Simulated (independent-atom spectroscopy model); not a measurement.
Model calculation of the angle-resolved photoelectron peak ratio of a uniform film on a substrate, with effective attenuation lengths from TPP-2M inelastic mean free paths (nominal band gaps) corrected for elastic scattering by the single-scattering albedo, Dirac-Hartree-Slater cross sections, magic-angle geometry in the dipole approximation. Angles are from the surface normal. Film Ru (11.93 g/cm³) on Si (2.33 g/cm³), photon energy 1486.7 eV, peaks Ru 3d5/2 (film) and Si 2s (substrate).

Attenuation lengths: 1.28 nm for the film peak in the film, 1.39 nm for the substrate peak in the film and 2.75 nm in the substrate.

Q: The model is R = R∞·[1 − exp(−d/(L_f cos θ))]/exp(−d/(L_s cos θ)), with L_f and L_s the lengths of the film and substrate peaks in the film, and R∞ = 5.015 the ratio of the two bulk signals. How thick is the film?

```csv
emission angle (°),film/substrate ratio
0,5.58
10,5.70
20,6.08
30,6.83
40,8.19
45,9.26
50,10.8
55,13.0
```

A: d = 1.0 nm. At normal emission 1 − exp(−d/L_f) = 0.543 and exp(−d/L_s) = 0.488, which gives R ≈ 5.58.
